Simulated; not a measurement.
## Computed sliding energy of a bilayer: GaSe (beta-GaS type, space group P6_3/mmc)

A bilayer cut from bulk GaSe (beta-GaS type, space group P6_3/mmc), in the bulk's stacking and in-plane cell, with 15 Å of vacuum. The upper layer (atoms 5 to 8) slides over the lower.

```
CELL_PARAMETERS angstrom
      3.70487     0.00000     0.00000
      1.85243     3.20851     0.00000
      0.00000     0.00000    27.52544
ATOMIC_POSITIONS crystal
  Se 0.33333 0.33333 0.27180
  Ga 0.66667 0.66667 0.31479
  Ga 0.66667 0.66667 0.40250
  Se 0.33333 0.33333 0.44538
  Se 0.66667 0.66667 0.55462
  Ga 0.33333 0.33333 0.59750
  Ga 0.33333 0.33333 0.68521
  Se 0.66667 0.66667 0.72820
```

In-plane vectors a = (3.705, 0.000) Å, b = (1.852, 3.209) Å, area 11.89 Å². The shift is s times the vector a (length 3.705 Å), so s = 1 restores the start. Atoms relax along the normal only. γ = [E(shift) − E(0)] / area.

Computed with PBEsol-D3(BJ) (plane waves to 420 eV, PAW, scalar-relativistic). k mesh 10×10×1 (Γ-centred), Fermi-Dirac smearing 0.05 eV. E is the zero-smearing estimate. Forces were relaxed to 0.02 eV/Å only, which leaves the soft interlayer gap uncertain by some hundredths of an Å. GaSe was relaxed with its symmetry unable to fall. The PAW data are the program's earlier set. γ is measured from zero shift.

```csv
shift (Å),γ (mJ/m²),gap between the layers (Å)
0.000,0,3.01
0.309,9,3.03
0.617,31,3.08
0.926,56,3.19
1.235,76,3.31
1.544,89,3.35
1.852,93,3.36
2.161,89,3.35
2.470,76,3.31
2.779,56,3.19
3.087,31,3.08
3.396,9,3.03
```

Read from the data:

- Highest computed γ on the line: 93 mJ/m²
- Position of the highest point: s = 0.500
- Local minima between the ends: no computed point is one
- Steepest slope dγ/d(shift) before the first maximum (spline): 0.81 GPa
- Stacking at the highest point: no atom directly above another
- Stacking at the lowest point: s = 0.000, Ga above Se, Se above Ga
- Rise of the interlayer gap from the lowest to the highest point: 0.4 Å

(The slope of γ gives the shear force per area between the displaced halves; near zero shift its curvature is an elastic stiffness.)
